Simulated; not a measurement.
## Profile along the Nb–O line in KNbO3 (tetragonal-perovskite type, space group P4mm)

KNbO3 (tetragonal-perovskite type, space group P4mm)

```cif
data_KNbO3
_chemical_formula_sum 'Nb1 K1 O3'
_space_group_name_H-M_alt 'P 1'
_space_group_IT_number 1
_cell_length_a 3.96956
_cell_length_b 3.96956
_cell_length_c 4.06633
_cell_angle_alpha 90.000
_cell_angle_beta 90.000
_cell_angle_gamma 90.000
loop_
_space_group_symop_operation_xyz
  'x, y, z'
loop_
_atom_site_label
_atom_site_type_symbol
_atom_site_fract_x
_atom_site_fract_y
_atom_site_fract_z
_atom_site_occupancy
Nb1 Nb 0.50000 0.50000 0.44847 1
K1 K 0.00000 0.00000 0.93357 1
O1 O 0.50000 0.50000 0.90587 1
O2 O 0.50000 0.00000 0.40904 1
O3 O 0.00000 0.50000 0.40904 1
```

Fields along a shortest Nb–O line of a (010) plane (1.86 Å), from Nb to O, interpolated on the slice's grid (step about 0.2 Å). Computed with PBEsol (plane waves to 420 eV, PAW, scalar-relativistic). k mesh 8×8×8. These are valence fields of a PAW run, semicore shells included where kept as valence: close to a nucleus they are smooth pseudo fields. KNbO3 is run without spin polarisation. KNbO3 was relaxed with its symmetry unable to fall. This is a high-temperature form of KNbO3.

| distance from Nb (Å) | valence electron density (e/Å³) | electron localisation function |
|---|---|---|
| 0.00 | 4.40 | x |
| 0.09 | 4.47 | x |
| 0.19 | 4.89 | x |
| 0.28 | 5.19 | x |
| 0.37 | 5.13 | x |
| 0.47 | 4.60 | 0.72 |
| 0.56 | 3.77 | 0.72 |
| 0.65 | 2.85 | 0.66 |
| 0.74 | 2.04 | 0.51 |
| 0.84 | 1.50 | 0.36 |
| 0.93 | 1.23 | 0.30 |
| 1.02 | 1.20 | 0.36 |
| 1.12 | 1.41 | 0.54 |
| 1.21 | 1.87 | 0.72 |
| 1.30 | 2.65 | 0.79 |
| 1.40 | 3.74 | 0.77 |
| 1.49 | 4.99 | x |
| 1.58 | 6.16 | x |
| 1.67 | 7.03 | x |
| 1.77 | 7.50 | x |
| 1.86 | 7.50 | x |

x: too close to a nucleus for the ELF to mean much.

Density on the Nb–O line (1.86 Å) at its density minimum, 1.0 Å from Nb: 1.19 e/Å³. ELF at that point: 0.3.
